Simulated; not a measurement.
## KClO4: the gap against volume

KClO4, F-43m, a = 7.493 Å. The structure is a COD entry; whether it is the stable form wasn't checked. The program: PBEsol, PAW, 420 eV, Γ-centred 6×6×6 mesh on 6 atoms, Gaussian smearing 0.02 eV; no spin polarisation. Shape and atoms are relaxed at each volume; x = ln(V/V0) with V0 = 17.527 Å³/atom. The gap is read at the mesh points alone.

| x | gap y (eV) |
| --- | --- |
| -0.1278 | ? |
| -0.0943 | 5.487 |
| -0.0619 | 5.429 |
| -0.0305 | 5.375 |
| 0.0000 | 5.322 |
| 0.0296 | 5.271 |
| 0.0583 | 5.223 |
| 0.0953 | 5.160 |

Q: Fit a straight line to the other rows, give the volume deformation potential of the gap and its pressure coefficient, and predict the missing gap. B0 = 15.2 GPa.

A: Means x = -0.0005000, y = 5.3239; Σ(Δx)² = 0.02701, ΣΔxΔy = -0.04651; the slope is their ratio. y = 5.3230 − 1.7221 x. The slope is the deformation potential a = dE_g/d ln V = -1.72 eV, and dE_g/dP = −a/B0 = 113 meV/GPa. At x = -0.1278 the fit asked for gives 5.543 eV. The run gave 5.547 eV, so the fit is 0.004 eV too low, a small miss on the scale of the series.

Semilocal functionals give gaps under the measured ones; changes of the gap mostly carry over better.

Cost: 8 runs of about 2.4 core-minutes in all, on Arm Neoverse V2 (shared hosts).